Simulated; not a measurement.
A run. Input:

Input:
```yaml
crystal:
  lattice:
    - [0.0, 2.8064503508, 2.8064503508]
    - [2.8064503508, 0.0, 2.8064503508]
    - [2.8064503508, 2.8064503508, 0.0]
  atoms:
    - { symbol: N, position: [0.75, 0.75, 0.75] }
    - { symbol: La, position: [0.0, 0.0, 0.0] }
kpoints:
  mp_grid: { grid: [9, 9, 9] }
basis: { xc_grid: 2 }
hamiltonian:
  xc: pbe
  pseudopotentials: { kind: paw }
scf:
  occupations: { method: gaussian, width: 0.01 }
relax:
  f_tol: 0.01
  max_steps: 60
  cell: { stress_tol: 0.008 }
output: { eigenvalues: true }
```

Output (shortened):

```
Pseudopotential: N, paw, valence charge 5
Pseudopotential: La, paw, valence charge 11
Functional definition: PBE
Crystal: 2 atoms, lattice volume = 44.208 Å³
Basis set: ecut = 420 eV, 869 PW (Γ), exchange–correlation on 54×54×54 points (8 copies of the dense FFT grid, shifted against one another)
Bands: 12, of which v1, the nominal top of the filled ones, is band 8 counted from 1 (7 counted from 0)
Symmetry: 24 space group operations
Space group: F-43m (ITA 216), of the structure as read, at distance tolerance 3.5e-5 Å
k-points: 35 of 729 (time reversal used)
SCF iter   1: F=—  HF=-6636.564466 eV  |F-HF|=—  |Δ(HF+E_count)|=         —  Δρ=3.86e-3  dr2=8.65e-3  ethr=1.77e-3  ⟨swp⟩=4.0  Hψ=2042  notcnv=0
preconditioner: auto → none
SCF iter   2: F=—  HF=-6636.565915 eV  |F-HF|=—  |Δ(HF+E_count)|=   1.45e-3  Δρ=4.84e-3  dr2=1.16e-2  ethr=5.41e-5  ⟨swp⟩=3.5  Hψ=1173  notcnv=0
SCF iter   3: F=—  HF=-6636.563907 eV  |F-HF|=—  |Δ(HF+E_count)|=   2.01e-3  Δρ=9.99e-4  dr2=3.87e-4  ethr=5.41e-5  ⟨swp⟩=2.1  Hψ=702  notcnv=0
SCF iter   4: F=—  HF=-6636.564151 eV  |F-HF|=—  |Δ(HF+E_count)|=   2.44e-4  Δρ=1.61e-4  dr2=1.15e-5  ethr=2.42e-6  ⟨swp⟩=2.0  Hψ=705  notcnv=0
SCF iter   5: F=—  HF=-6636.564174 eV  |F-HF|=—  |Δ(HF+E_count)|=   2.35e-5  Δρ=4.42e-5  dr2=4.44e-7  ethr=7.16e-8  ⟨swp⟩=2.7  Hψ=822  notcnv=0
SCF iter   6: F=-6636.564175 eV  HF=-6636.564175 eV  |F-HF|=4.31e-9  |Δ(HF+E_count)|=   8.14e-7  Δρ=7.94e-6  dr2=2.37e-8  ethr=6.25e-10  ⟨swp⟩=7.0  Hψ=2180  notcnv=0
SCF 1 converged in 6 iterations: F = -6636.564175 eV  dr2 = 2.37e-8
relax step   1: F+E_penalty+E_count = -6636.56417529 eV  Δ(F+E_penalty+E_count) = +0.000e0 eV  max|allowed force component| = 1.793e-16 eV/Å  Δτ_max = 0.0000 Å  P =  0.000 GPa  Ω = 44.208 Å³  (6 SCF iters, dr2 threshold 1.00e-7 eV, accepted)
Crystal: 2 atoms, lattice volume = 44.208 Å³
iter 1 solved again at ethr=5.56e-8 eV; its pass at ethr=3.10e-3 eV (dr2=8.90e-6 eV) is discarded
SCF iter   1: F=—  HF=-6636.564159 eV  |F-HF|=—  |Δ(HF+E_count)|=         —  Δρ=7.83e-6  dr2=2.39e-8  ethr=5.56e-8  ⟨swp⟩=3.0  Hψ=3427  notcnv=0
preconditioner: auto → none
SCF iter   2: F=—  HF=-6636.564175 eV  |F-HF|=—  |Δ(HF+E_count)|=   1.64e-5  Δρ=5.49e-6  dr2=1.31e-8  ethr=1.49e-10  ⟨swp⟩=2.0  Hψ=700  notcnv=0
SCF iter   3: F=—  HF=-6636.564175 eV  |F-HF|=—  |Δ(HF+E_count)|=   2.12e-9  Δρ=4.73e-6  dr2=1.09e-8  ethr=8.18e-11  ⟨swp⟩=2.0  Hψ=560  notcnv=0
SCF iter   4: F=—  HF=-6636.564175 eV  |F-HF|=—  |Δ(HF+E_count)|=   1.25e-9  Δρ=8.35e-7  dr2=1.88e-10  ethr=6.79e-11  ⟨swp⟩=2.0  Hψ=525  notcnv=0
SCF iter   5: F=—  HF=-6636.564175 eV  |F-HF|=—  |Δ(HF+E_count)|=  2.94e-10  Δρ=1.25e-7  dr2=7.62e-12  ethr=1.17e-12  ⟨swp⟩=2.1  Hψ=657  notcnv=0
SCF iter   6: F=—  HF=-6636.564175 eV  |F-HF|=—  |Δ(HF+E_count)|=  9.09e-12  Δρ=4.11e-8  dr2=7.22e-13  ethr=4.76e-14 (applied; sched 1.00e-12)  ⟨swp⟩=2.0  Hψ=686  notcnv=0
SCF iter   7: F=-6636.564175 eV  HF=-6636.564175 eV  |F-HF|=0.00e0  |Δ(HF+E_count)|=  3.64e-12  Δρ=1.33e-8  dr2=4.49e-14  ethr=1.00e-12  ⟨swp⟩=4.0  Hψ=1398  notcnv=0
SCF 2 converged in 7 iterations: F = -6636.564175 eV  dr2 = 4.49e-14
relax step   2: F+E_penalty+E_count = -6636.56417530 eV  Δ(F+E_penalty+E_count) = -7.166e-9 eV  max|allowed force component| = 2.035e-16 eV/Å  Δτ_max = 0.0000 Å  P =  0.000 GPa  Ω = 44.208 Å³  stress off target by 3.63e-4 GPa  SCF on the basis re-selected at …
basis re-selected at this cell: Δ(F+E_penalty+E_count) = -7.166e-9 eV, ΔP =  0.000 GPa vs the last step
the relaxation is at rest under the 24 symmetry operations that the run kept from its start: a minimum is not shown …
SCF converged after 7 iterations
Free energy (F): -6636.564175 eV
Harris-Foulkes:  -6636.564175 eV  (|F-HF|=0.00e0)
Internal energy: -6636.564175 eV  (E = F + TS)
E sigma→0 (E₀):  -6636.564175 eV
Fermi energy:    9.727553 eV
--- Per-component energies (eV) ---
  E_band       = -32.064192
  E_kinetic    = 322.416763
  E_local      = -581.337861  (includes V_loc(G=0)·N_el)
  E_nonlocal   = 141.636247
  E_hartree    = 196.210252
  E_xc         = -200.228706
  E_vxc        = -224.900282  (∫ρ·V_xc dr)
  E_paw        = -5543.462901  (= ΣΔE_a)
  E_vpaw       = -82.299655  (= ΣTr[D̂ρ^β])
  E_aug_tail   = 0.000090  (compensation charges beyond the density's cutoff)
  E_ewald      = -971.798059
  E_smearing   =  0.000000  (= −TS)
  E_closure    =  0.000000  (closes the sum)
  Σ components = -6636.564175   (vs F -6636.564175, Δ=0.00e0)
  [band-id]    e_kinetic+e_local+e_nonlocal+2·e_hartree+e_vxc+e_vpaw+e_augmentation_tail = -32.064194   (vs E_band -32.064192, Δ=-1.44e-6)
--- Forces (eV/Å), atoms counted from 1 ---
  atom   1  N      0.00000000     0.00000000     0.00000000
  atom   2  La     0.00000000     0.00000000     0.00000000
  max |Σ_I F_I| component: 4.07e-16 eV/Å
--- Stress (GPa, compression-positive) ---
       -0.000363       0.000000       0.000000
        0.000000      -0.000363       0.000000
        0.000000       0.000000      -0.000363
  P = ⅓ Tr σ = -0.0004 GPa (-0.004 kbar)
--- Band table (eV; the first three rows and the last of 35) ---
  k-point 0: bands = ["-21.7016", "-5.0628", "-5.0628", "-5.0628", "-2.4020", "7.2501", "7.2501", "7.2501", "10.3509", "12.9387", "12.9387", "12.9387"]
  k-point 1: bands = ["-21.6857", "-5.3559", "-5.0832", "-5.0832", "-2.1601", "7.2200", "7.3314", "7.3314", "10.7416", "12.8999", "12.8999", "12.9061"]
  k-point 2: bands = ["-21.6452", "-5.9365", "-5.1341", "-5.1341", "-1.7326", "7.3718", "7.5240", "7.5240", "11.4410", "12.8224", "12.8224", "12.8740"]
  k-point 34: bands = ["-21.5203", "-6.7323", "-5.7447", "-5.4887", "-0.7372", "7.7180", "8.1203", "8.9524", "11.5283", "12.5045", "13.0019", "13.0947"]
--- Relaxed structure (1 steps of the walk, 1 accepted, 1 SCFs on fresh bases) ---
  F+E_penalty+E_count = -6636.56417530 eV   max|allowed force component| = 2.035e-16 eV/Å   (the final SCF, on the basis selected at the relaxed cell)
  cell:  # Å, volume = 44.2081 Å³
    - [0.0, 2.8064503508, 2.8064503508]
    - [2.8064503508, 0.0, 2.8064503508]
    - [2.8064503508, 2.8064503508, 0.0]
  atoms:
    - { symbol: N, position: [0.75, 0.75, 0.75] }
    - { symbol: La, position: [0.0, 0.0, 0.0] }
```

Cost: about 5 core-seconds (a rough figure) on shared cores.

The start of the workflow was typed in or built on a structure type; neither database checked (COD, Materials Project) lists it. COD files the formula under space group No. 225, so this cell is another polymorph or a model. Its standing as an ambient phase is unchecked. The cell was relaxed with PBE under the symmetry of its start; its stability against distortions is not shown here. Spin–orbit coupling is left out wherever it is not named.

Potentials: the later of the program's two PAW sets.

The program is a plane-wave DFT code.
